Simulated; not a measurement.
MoP$_{2}$ in space group Cmc2_1 (No. 36; Mo on 4a, P on 4a, P on 4a) at seven volumes, LDA in a plane-wave PAW code, shape and atoms relaxed at each. One row is withheld.

```
V (Å³/atom)  P (GPa)
-----------  -------
12.892         22.12
13.317         13.69
13.742          6.36
14.167          0.00
14.592             ?
15.017        -10.12
15.442        -14.08
```

Task: Fit the shown pressures and predict the withheld one.

Result: P = (3/2)B₀(x^(7/2) − x^(5/2))[1 + (3/4)(B′ − 4)(x − 1)] with x = (V₀/V)^(2/3). Least squares on the six rows gives V₀ = 14.170 Å³/atom, B₀ = 195 GPa, B′ = 3.94. At V = 14.592, x = 0.9806 and P = -5.40 GPa. The run itself gave -5.45 GPa.

The first step of the workflow began from a Materials Project structure, measured or hypothetical; the Crystallography Open Database copy checked does not list it. Its standing as an ambient phase is unchecked. The cell was relaxed with LDA under the symmetry of its start; of distortions, only those at the zone centre were tested. The run is not spin-polarised.

Potentials: the earlier of the program's two PAW sets. The files were generated under PBE; for other functionals the program regenerates the frozen cores, and for LDA and PBEsol the local potential too.
